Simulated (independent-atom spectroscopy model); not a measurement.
Computed as the mass-weighted sum of elemental attenuation coefficients from the Elam tables. Densities come from database cells, mostly DFT-relaxed, and some compounds are hypothetical. Photon energy 5 keV.

Q: Order these materials by μ/ρ (cm²/g), smallest first.
A. ErMgAg (7.297 g/cm³)
B. TbTaO₄ (9.044 g/cm³)
C. AlCr₄CuS₈ (3.708 g/cm³)
D. BaYAgTe₃ (6.316 g/cm³)

A: C (232.8), B (397.4), A (522.5), D (693.6).
